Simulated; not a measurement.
Problem. Name crystals whose computed values (PBEsol in a plane-wave PAW code) fall in these windows: gap (eV) 0.44 to 0.55; electron conductivity mass (mₑ) 0.035 to 0.047.

Solution. 

```json
[
 {"crystal": "CaMg2Bi2, P-3m1 (Ca on 1a, Mg on 2d, Bi on 2d)", "gap (eV)": "0.51", "electron conductivity mass (mₑ)": "0.041"}
]
```
Others may fit too.

Standing as an ambient phase not checked: CaMg2Bi2, P-3m1 (Ca on 1a, Mg on 2d, Bi on 2d). The cell was relaxed under the symmetry of its start. Scalar-relativistic: spin–orbit coupling is off unless named, which matters more the heavier the elements.

Potentials: the later of the program's two PAW sets.
